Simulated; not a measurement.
Crystals of one structure type (zinc blende), relaxed and computed with DFT-PBE with PAW potentials.

```
crystal  a (Å)  gap (eV)  ΔH_f (eV/atom)
-------  -----  --------  --------------
InP      5.959      0.44           -0.24
InAs     6.186      none           -0.24
GaSb     6.214      none           -0.17
InSb     6.635      none           -0.13
```

All cells were relaxed under the symmetry of their starts (and spin orders); stability against distortions was not tested throughout. Spin–orbit coupling is left out wherever it is not named.

Potentials: the later of the program's two PAW sets.

Formation energies count from the lowest solids of the elements computed at the same level, not from gases.
